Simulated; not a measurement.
Question: CoSi in space group P2_13 (No. 198; Co on 4a, Si on 4a) is relaxed with r²SCAN (plane waves, PAW). What lattice parameters of the conventional cell result?

Answer: a = 4.383 Å.

Question: Give the free coordinates with the occupied sites.

Answer: In one choice of origin and axes:

| atom | site | symmetry | x | y | z |
|---|---|---|---|---|---|
| Co | 4a | .3. | 0.1457 | 0.1457 | 0.1457 |
| Si | 4a | .3. | 0.8436 | 0.8436 | 0.8436 |

Question: Is it a metal or does it have a gap at this level?

Answer: No gap at this level.

Symmetry was held in the r²SCAN relaxation. The run is not spin-polarised.

Potentials: the earlier of the program's two PAW sets. The files were generated under PBE; for other functionals the program regenerates the frozen cores, and for LDA and PBEsol the local potential too.
